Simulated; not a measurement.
## SbH, single run

input.yaml:

```yaml
crystal:
  lattice:
    - [0.0, 2.626453, 2.626453]
    - [2.626453, 0.0, 2.626453]
    - [2.626453, 2.626453, 0.0]
  atoms:
    - { symbol: H, position: [0.5, 0.5, 0.5] }
    - { symbol: Sb, position: [0.0, 0.0, 0.0] }
  symmetry: { tolerance: 0.0003 }
kpoints:
  mp_grid: { grid: [6, 6, 6], shift: [0, 0, 0] }
magnetization:
  spin_polarized: false
scf:
  occupations: { method: gaussian, width: 0.06 }
  max_iter: 75
hamiltonian:
  pseudopotentials: { kind: paw }
  xc: PBE-sol
basis:
  ecutwfc: 420
output:
  forces: true
  stress: true
  eigenvalues: true
```

Launch command:

```bash
dft run input.yaml --threads 1 --pin off --max-ram 2560MiB --backend cpu --events-out ev --progress --plain --runs-dir out
```

Origin of the cell: a known structure type with other elements, at an estimated volume, so it need not be a known compound.

Output:

```
Error: YAML parse error: error: line 19 column 7: hamiltonian.xc: unknown variant `PBE-sol`, expected one of `lda`, `lda-pw`, `pw92`, `pbe`, `pbesol`, `rpbe`, `revpbe`, `blyp`, `pbe0`, `revpbe0`, `b3lyp`, `b3lyp5`, `hse06`, `wpbeh`, `hiss`, `lc_wpbe`, `cam_b3lyp`, `hf`, `r2scan`, `r2scanh`, `r2scan0`, `r2scan50`
  --> <input>:19:7
   |
17 | hamiltonian:
18 |   pseudopotentials: { kind: paw }
19 |   xc: PBE-sol
   |       ^ hamiltonian.xc: unknown variant `PBE-sol`, expected one of `lda`, `lda-pw`, `pw92`, `pbe`, `pbesol`, `rpbe`, `revpbe`, `blyp`, `pbe0`, `revpbe0`, `b3lyp`, `b3lyp5`, `hse06`, `wpbeh`, `hiss`, `lc_wpbe`, `cam_b3lyp`, `hf`, `r2scan`, `r2scanh`, `r2scan0`, `r2scan50`
20 | basis:
21 |   ecutwfc: 420
   |
```

Q: What went wrong?

A: It holds an unknown functional: `hamiltonian.xc` typed as PBE-sol. The input was rejected before any iteration.

The run behind this (2 atoms in its input) lasted 0.06 s of wall time on one thread of AMD EPYC 7R43 (Zen 3). The host was shared with other jobs. The program was a development build.
